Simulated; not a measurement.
Phonons of a relaxed structure of La by density-functional perturbation theory (low response-accuracy setting, no LO–TO term) at Γ and zone-boundary points with q components 0 or ½ of the primitive reciprocal vectors. All values below come from PBE (plane waves to 420 eV, PAW, scalar-relativistic). Γ-centred k-mesh 14×14×8, Fermi–Dirac smearing 0.05 eV. The values are rounded to 5 cm⁻¹; in metals and narrow-gap cells they move by 10 % and more with mesh and smearing.

```xyz
2
Lattice="3.7704 0.0000 0.0000 -1.8852 3.2653 0.0000 0.0000 0.0000 6.1149" Properties=species:S:1:pos:R:3 pbc="T T T"
La     1.8852     1.0884     4.5862
La     0.0000     2.1768     1.5287
```

Space group P6₃/mmc (No. 194), AFLOW prototype A_hP2_194_c (A3, as in Mg). This simple hcp cell is hypothetical for La, which is double-hcp at ambient conditions.

```
q            wavenumbers (cm⁻¹; i marks imaginary)
-----------  -------------------------------------
Γ                              0 (×3), 30 (×2), 70
M (½, 0, 0)                15, 30, 55, 65, 75 (×2)
A (0, 0, ½)                       25 (×4), 70 (×2)
L (½, 0, ½)              40 (×2), 45 (×2), 80 (×2)
```

Problem. What do these wavenumbers say about the structure?

Solution. No instability shows at these points (nothing beyond 15i cm⁻¹, the threshold used here). Other wavevectors were not sampled, so this does not prove stability.

The calculation was run without spin polarisation.
